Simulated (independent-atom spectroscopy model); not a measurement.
**X-ray reflectivity of WS₂ / Nb₂O₅ / Al₂O₃**

Simulated: specular X-ray reflectivity by Parratt recursion with Névot-Croce roughness and Henke factors; no beam divergence or background; θ is the grazing angle of incidence, not 2θ. Photon energy 6930.3 eV; layers from the top.

| layer | density (g/cm³) | thickness (nm) | roughness of its top (nm) |
| --- | --- | --- | --- |
| WS₂ | 7.47 | 6.02 | 0.92 |
| Nb₂O₅ | 4.1 | 3.62 | 0.39 |
| Al₂O₃ | 3.95 | substrate | 0.74 |

(θ (°), log₁₀ R): (0.100, -0.02), (0.150, -0.03), (0.200, -0.04), (0.250, -0.06), (0.300, -0.09), (0.350, -0.34), (0.400, -0.57), (0.450, -0.75), (0.500, -0.94), (0.550, -1.13), (0.600, -1.35), (0.650, -1.59), (0.700, -1.86), (0.750, -2.16), (0.800, -2.51), (0.850, -2.93), (0.900, -3.40), (0.950, -3.76), (1.000, -3.72), (1.050, -3.55), (1.100, -3.44), (1.150, -3.39), (1.200, -3.39), (1.250, -3.42), (1.300, -3.49), (1.350, -3.58), (1.400, -3.71), (1.450, -3.86), (1.500, -4.04), (1.550, -4.27), (1.600, -4.54), (1.650, -4.86), (1.700, -5.21), (1.750, -5.41), (1.800, -5.34), (1.850, -5.19), (1.900, -5.07), (1.950, -5.00), (2.000, -4.98), (2.050, -5.00), (2.100, -5.04), (2.150, -5.10), (2.200, -5.19), (2.250, -5.29), (2.300, -5.40), (2.350, -5.51), (2.400, -5.62), (2.450, -5.72), (2.500, -5.81), (2.550, -5.87)

The reflectivity stays below one half from 0.35° on. Away from its ends the grid shows 2 minima deeper than 0.02 in log₁₀ R, and log₁₀ R is -5.9 at 2.55°.
